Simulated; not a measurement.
K2PdBr4:
```
K2PdBr4
1.0
    7.34303     0.00000     0.00000
    0.00000     7.34303     0.00000
    0.00000     0.00000     4.29339
K Pd Br
2 1 4
Direct
  0.00000   0.50000   0.50000
  0.50000   0.00000   0.50000
  0.00000   0.00000   0.00000
  0.76578   0.76578   0.00000
  0.23422   0.23422   0.00000
  0.23422   0.76578   0.00000
  0.76578   0.23422   0.00000
```

Relaxed with PBEsol. Special points in fractions of this cell's reciprocal vectors: Γ (0.000, 0.000, 0.000); X (0.000, 0.500, 0.000); M (0.500, 0.500, 0.000); Z (0.000, 0.000, 0.500); R (0.000, 0.500, 0.500); A (0.500, 0.500, 0.500).

List the band energies nearest the valence-band maximum at these points for the unnamed program at the PBEsol level (PAW).

In eV from the valence-band maximum; about four levels below and three above (degenerate sets whole), none deeper than 8.9 eV; points with the same levels are listed once.

| k | below | above |
|---|---|---|
| Γ | -0.88 -0.88 -0.88 -0.44 -0.08 -0.08 | 2.17 3.71 4.88 |
| X | -0.83 -0.64 -0.12 0.00 | 1.80 4.86 5.00 |
| M | -0.82 -0.26 -0.03 -0.03 | 1.18 5.59 5.59 |
| Z | -0.37 -0.37 -0.32 -0.23 | 2.22 4.09 5.79 |
| R | -0.56 -0.50 -0.34 -0.16 | 1.88 4.61 6.15 |
| A | -0.45 -0.45 -0.34 -0.14 | 1.34 4.99 6.71 |

Space group P4/mmm. The first step of the workflow began from a Materials Project structure, measured or hypothetical; the Crystallography Open Database files this formula in space group No. 123, but the cells were not matched. Whether it is the stable phase at ambient conditions was not checked. The cell was relaxed with PBEsol under the symmetry of its start; whether a distortion lowers the energy is not shown. No spin polarisation was allowed. Scalar-relativistic: spin–orbit coupling is off unless named, which matters more the heavier the elements.

Potentials: the later of the program's two PAW sets.
